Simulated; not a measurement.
Consider a crystal of Ge3BiP in space group Pm-3m (No. 221), with Ge on 3c; Bi on 1b; P on 1a. A trial structure of Ge3BiP was built thus: species swapped into a database cell of Sr3BiN, with Ge on the Sr sites, P on the Bi sites and Bi on the N sites.

Theory: DFT PBE, scalar-relativistic, plane waves, PAW. Cutoff 420 eV, Γ-centred mesh, Gaussian smearing, no spin polarisation.

The zero of energy is the elements' standard structures at the same level; no fitted shifts are applied. The references include black phosphorus.

**Question.** Predict the relaxed structure.

**Answer.**

Space group Pm-3m (No. 221). a = 5.480 Å, b = 5.480 Å, c = 5.480 Å, α = 90.00°, β = 90.00°, γ = 90.00°
```tsv
atom	site	symmetry	x	y	z
Ge	3c	4/mm.m	0.5000	0.5000	0.0000
Bi	1b	m-3m	0.5000	0.5000	0.5000
P	1a	m-3m	0.0000	0.0000	0.0000
```


**Question.** And its energy and gap?

**Answer.** The energy over the elements is +1.38 eV/atom and the gap on the 8×8×8 mesh of the 5-atom cell is 0 eV (a metal). The separate elements lie lower, so it is unstable against them.

The last run used Gaussian smearing of 0.10 eV. Spin–orbit coupling, which can matter for Bi, is left out. P stands nearly free of neighbours here, and without spin polarisation the energy of such atoms comes out too high. The reference form of P is held partly by dispersion forces, which this level lacks. A structure relaxed within its symmetry needn't be a true minimum. Another cell of Ge3BiP relaxed alike, in P4mm, lies 1.06 eV/atom lower, so this cell isn't the stable form at this level.

Wall time of the runs with 5 atoms in the input, where recorded: PBE single point, 2.2 s; PBE cell relaxation (3 runs), 18 s to 2 min each. They ran on one thread of AMD EPYC 7B13 (Zen 3). Launch command: `dft run input.yaml --threads 1 --pin off --max-ram 2560MiB --backend cpu --events-out ev --progress --plain --runs-dir out`. The times give a sense of scale, and aren't a controlled comparison. The hosts were shared, so the times are rough. The program was a development build.
